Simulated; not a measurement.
YAs4Si2:
```xyz
7
Lattice="3.8200 0.0000 0.0000 -1.9100 3.3082 0.0000 0.0000 0.0000 47.0000" Properties=species:S:1:pos:R:3 pbc="T T F"
As     0.0000     2.2055    18.3553
Si     1.9100     1.1027    19.4102
As     1.9100     1.1027    21.7330
Y      0.0000     0.0000    23.5000
As     0.0000     2.2055    25.2670
Si     0.0000     2.2055    27.5898
As     1.9100     1.1027    28.6447
```
The layer is periodic in x and y and isolated along z.

Relaxed with PBE.

**Question.** All from PBE in a plane-wave PAW code, unless another level is named. Give the dynamical stability at Γ.

**Answer.** no clearly imaginary mode.

**Question.** And the highest zone-centre frequency?

**Answer.** 438 cm⁻¹.

Space group P-3m1 (MA2Z4 (octahedral core, outer Z over the far inner Z)-type). The layer was typed in or built on a layer type; whether it exists free-standing was not checked. Symmetry was held in the PBE relaxation. The workflow began spin-polarised and lost its moments. The cell computed holds one metal atom, so no antiferromagnetic order was within reach. As this level gives no gap, phonon frequencies hold no LO–TO term and depend on the k-mesh and smearing (Fermi–Dirac, 0.1 eV here).

Potentials: the later of the program's two PAW sets.
